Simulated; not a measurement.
# Formation energy of PaAg (CsCl-type structure)

The computed numbers are results of PBEsol, scalar-relativistic (collinear spin) in a plane-wave PAW code at 420 eV, 10×10×10 k-mesh, Gaussian smearing of 0.05 eV. The datasets are the program's generated set soft_2.

The structure was built from a prototype; whether the compound forms in it isn't claimed.

Symmetry: Pm-3m, No. 221, cubic system. Conventional cell: a = 3.535 Å, b = 3.535 Å, c = 3.535 Å, α = 90.00°, β = 90.00°, γ = 90.00°. Pa (site symmetry m-3m) is surrounded by 8 Ag at 3.06 Å. Ag (site symmetry m-3m) is surrounded by 8 Pa at 3.06 Å. (Shells end 15 % past the nearest neighbour.)

The elements were computed in their standard states with the same datasets, cutoff and functional (metals past bismuth relaxed, though not below 94.5 % of their measured volumes, the rest of the way estimated from pressure and bulk modulus). Absolute energies hang on the potentials; compare differences alone.

Energy of the relaxed cell (2 atoms, smearing extrapolated to zero): -20988.254 eV. Elements, in eV/atom: Pa -13466.883, Ag -7522.250.

Question: What is the formation energy?

Answer: [-20988.254 − (1 × -13466.883 + 1 × -7522.250)] / 2 = 0.44 eV/atom, or 42 kJ per mole of atoms.

The value is for 0 K, without zero-point energy. A positive value means that this structure is unstable even against the elements at this level.

No spin–orbit coupling, a notable omission for heavy elements. The starting moments died out; a magnetic state reached from other starts isn't excluded.

Run times: 5 of the runs behind this (inputs of 2 atoms) took 3.6 to 4.7 s of wall time each (median 3.9 s), on 4 threads (processor not recorded). The program was a development build.
